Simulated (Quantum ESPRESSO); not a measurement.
Field gradients of NaCNO from PBE PAW (JTH datasets; density from pw.x of a modified build of Quantum ESPRESSO, gradients reconstructed from it by a script). The input of pw.x:

```
&CONTROL
  calculation = 'scf'
  prefix = 'x'
  pseudo_dir = './pseudo'
  outdir = './out'
  tprnfor = .true.
/
&SYSTEM
  ibrav = 0
  nat = 4
  ntyp = 4
  ecutwfc = 60
  ecutrho = 240
  occupations = 'fixed'
  nbnd = 16
/
&ELECTRONS
  conv_thr = 1e-11
/
ATOMIC_SPECIES
Na 22.990 Na.GGA_PBE-JTH.UPF
C 12.011 C.GGA_PBE-JTH.UPF
N 14.007 N.GGA_PBE-JTH.UPF
O 15.999 O.GGA_PBE-JTH.UPF
CELL_PARAMETERS angstrom
    1.836294948540     1.060185382851     5.064873000000
   -1.836294948540     1.060185382851     5.064873000000
    0.000000000000    -2.120370765702     5.064873000000
ATOMIC_POSITIONS crystal
Na     0.492127488695     0.492127488695     0.492127489937
C      0.999212999586     0.999212999586     0.999213000828
N      0.077796999586     0.077796999586     0.077797000828
O      0.918222999586     0.918222999586     0.918223000828
K_POINTS automatic
7 7 7 0 0 0
```
The cell was made here from a computed Materials Project entry: Na1 and its equivalents moved by 0.04 Å along (0.00, 0.00, -1.00), space group kept. The parent is NaCNO in R3m; whether this form has been observed was not checked. Stability against distortions was not tested.

Vzz is the sum of three terms, each taken along its main axis: the smooth valence density, the ions (nucleus and frozen core) with the augmentation charges of all other spheres, and the all-electron minus smooth density in the atom's own sphere. The split hangs on the datasets.  Cores are frozen. Against all-electron runs on small test molecules, this scheme's |Vzz| missed by +9 % on C, under 1 % on N, −2 to +6 % on O. Na had no test against all-electron runs.

| site | smooth valence density | ions and other spheres | own sphere | Vzz (a.u.) |
|---|---|---|---|---|
| Na (atom 1) | 0.037 | -0.033 | (withheld) | (withheld) |
| C (atom 2) | -1.884 | 1.696 | (withheld) | (withheld) |
| N (atom 3) | -0.722 | 0.716 | (withheld) | (withheld) |
| O (atom 4) | -0.358 | 0.668 | (withheld) | (withheld) |

Question: Some entries are withheld; supply them.

Answer: 
- Na (atom 1), own sphere: 0.042
- Na (atom 1), Vzz (a.u.): 0.046
- C (atom 2), own sphere: -0.262
- C (atom 2), Vzz (a.u.): -0.451
- N (atom 3), own sphere: -0.138
- N (atom 3), Vzz (a.u.): -0.145
- O (atom 4), own sphere: 0.872
- O (atom 4), Vzz (a.u.): 1.181
